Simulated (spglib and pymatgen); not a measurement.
## Li2ZrO3: one structure

```cif
data_Li8O12Zr4
_chemical_formula_sum 'Li8 Zr4 O12'
_space_group_name_H-M_alt 'C2/c'
_space_group_IT_number 15
_space_group_name_Hall '-C 2yc'
_cell_length_a 5.34928
_cell_length_b 9.02871
_cell_length_c 5.38496
_cell_angle_alpha 90.000
_cell_angle_beta 111.781
_cell_angle_gamma 90.000
loop_
_atom_site_label
_atom_site_type_symbol
_atom_site_symmetry_multiplicity
_atom_site_Wyckoff_symbol
_atom_site_fract_x
_atom_site_fract_y
_atom_site_fract_z
_atom_site_occupancy
Li1 Li 4 e 0.00000 0.25974 0.25000 1
Li2 Li 4 e 0.00000 0.57584 0.25000 1
Zr1 Zr 4 e 0.00000 0.09130 0.75000 1
O1 O 4 c 0.25000 0.25000 0.00000 1
O2 O 8 f 0.23212 0.07588 0.51174 1
```

### Question
Treat the ions as point charges Li +1, Zr +4, O -2: what are the Madelung potentials and the lattice sum per formula unit?

### Answer
Ewald energy -166.73 eV per Li2ZrO3 (-16087 kJ/mol). Potentials: Li (4e at 0.000, 0.260, 0.250) -15.26 V, Li (4e at 0.000, 0.576, 0.250) -15.27 V, Zr (4e) -39.76 V, O (4c) 24.23 V, O (8f) 23.86 V (zero of potential: the cell average). This is the point-charge term alone, without repulsion, polarisation or covalency.

Structure: Materials Project mp-4156, relaxed with DFT. Analysis: spglib and pymatgen, 0.01 Å.
